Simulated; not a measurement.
## Sc2Si: balancing the decomposition

Level of theory: DFT PBE, scalar-relativistic, plane waves, PAW. Settings: cutoff 420 eV, Γ-centred meshes spaced at most about 0.3 Å⁻¹, and about 0.25 Å⁻¹ or finer for metals (2π included), Gaussian smearing. No spin polarisation.

Formation energies are uncorrected and refer to the elements' standard structures at the same level.

Temperature and zero-point effects are left out.

A trial structure of Sc2Si (reached from: Hg2Rh type (P4/mmm); relaxed: space group P4/mmm (No. 123), a = 4.529 Å, c = 3.242 Å) has a formation energy of -0.322 eV/atom. At its composition the lowest mixture among the elements and 3 reference phases computed alike (others may be missing) consists of these:

```csv
phase,source,ΔE_f (eV/atom)
Sc (solid),element,0.000
Sc5Si3 (P6_3/mcm),Materials Project,-0.771
```

Question: Write the balanced decomposition and find its energy per atom, per formula unit and per mole of formula units.

Answer: Balancing Sc and Si gives 3 Sc2Si → Sc + Sc5Si3. The left side holds 9 atoms, and the products take 1/9 (Sc) and 8/9 (Sc5Si3) of them. The mixture therefore lies at 1/9 × (0.000) + 8/9 × (-0.771) = -0.685 eV/atom. The reaction energy is -0.685 − (-0.322) = -0.363 eV/atom. Times 3 atoms that is -1.089 eV per Sc2Si, and times 96.485 it is -105 kJ per mole of Sc2Si. Decomposition is downhill, so the trial structure is unstable against this mixture.
